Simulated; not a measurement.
ZrMo:
```
ZrMo
1.0
    3.29945     0.00000     0.00000
    0.00000     3.29945     0.00000
    0.00000     0.00000     3.29945
Mo Zr
1 1
Direct
  0.00000   0.00000   0.00000
  0.50000   0.50000   0.50000
```

Relaxed with PBEsol. Special points in fractions of this cell's reciprocal vectors: Γ (0.000, 0.000, 0.000); X (0.000, 0.500, 0.000); M (0.500, 0.500, 0.000); R (0.500, 0.500, 0.500).

List the band energies nearest the Fermi level at these points for the unnamed program at the PBEsol level (PAW).

In eV from the Fermi level; about four levels below and three above (degenerate sets whole), none deeper than 8.9 eV; points with the same levels are listed once.

| k | below | above |
|---|---|---|
| Γ | -5.81 -3.72 -3.72 | 0.24 0.24 0.24 |
| X | -2.43 -2.28 -1.66 -0.33 | 0.28 0.28 1.41 |
| M | -3.80 -3.56 -1.66 -1.66 | 2.49 2.49 2.67 |
| R | -1.17 -1.17 -1.17 -0.81 -0.81 -0.81 | 2.78 2.78 6.00 6.00 |

Space group Pm-3m (CsCl type). The start of the workflow was typed in or built on a structure type; neither database checked (COD, Materials Project) lists it. Whether it is the stable phase at ambient conditions was not checked. The PBEsol relaxation kept the symmetry of its start; of distortions, only those at the zone centre were tested. The run is not spin-polarised. Spin–orbit coupling is left out wherever it is not named.

Potentials: the earlier of the program's two PAW sets. The files were generated under PBE; for other functionals the program regenerates the frozen cores, and for LDA and PBEsol the local potential too.
